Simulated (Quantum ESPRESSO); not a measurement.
```
CELL_PARAMETERS angstrom
      3.83114     0.00000     0.00000
     -1.91557     3.31787     0.00000
      0.00000     0.00000    10.00603
ATOMIC_POSITIONS crystal
  Ca 0.33333 0.66667 0.99830
  Ca 0.66667 0.33333 0.49830
  H  0.00000 0.00000 0.16639
  H  0.00000 0.00000 0.66639
  Cl 0.33333 0.66667 0.31830
  Cl 0.66667 0.33333 0.81830
  O  0.00000 0.00000 0.06881
  O  0.00000 0.00000 0.56881
```
The cell was made here from a computed Materials Project entry: strained by +2 % along the unique axis and by -1 % across it, atoms relaxed (PBE without dispersion, pw.x of a modified build of Quantum ESPRESSO, symmetry kept). The parent is CaHClO in P6₃mc; whether this form has been observed was not checked. Stability against distortions was not tested.

A lattice sum over point charges, one formal value an element (Ca +2, H +1, Cl -1, O -2), with no Sternheimer factor, costs far less than a self-consistent run. Taken along the main axis of each site's self-consistent tensor, it gives:

```json
[
 {"site": "Ca (atoms 1, 2)", "V along that axis, point charges (a.u.)": "0.026"},
 {"site": "H (atoms 3, 4)", "V along that axis, point charges (a.u.)": "-0.628"},
 {"site": "Cl (atoms 5, 6)", "V along that axis, point charges (a.u.)": "0.007"},
 {"site": "O (atoms 7, 8)", "V along that axis, point charges (a.u.)": "0.269"}
]
```

Q: How do the values of a PBE PAW density (pw.x of Quantum ESPRESSO, JTH datasets) with the all-electron reconstruction of Petrilli and co-workers compare?

A: 
| site | Vzz, PAW (a.u.) | PAW over point charges |
|---|---|---|
| Ca | 0.394 | 15 |
| H | 0.420 | -0.7 |
| Cl | 0.191 | 26 |
| O | 1.194 | 4.4 |
Along that axis the sign differs on H.  Cores are frozen. Against all-electron runs on small test molecules, this scheme's |Vzz| missed by −3 to +1 % on H, −3 to −9 % on Cl, −2 to +6 % on O. Ca had no test against all-electron runs.
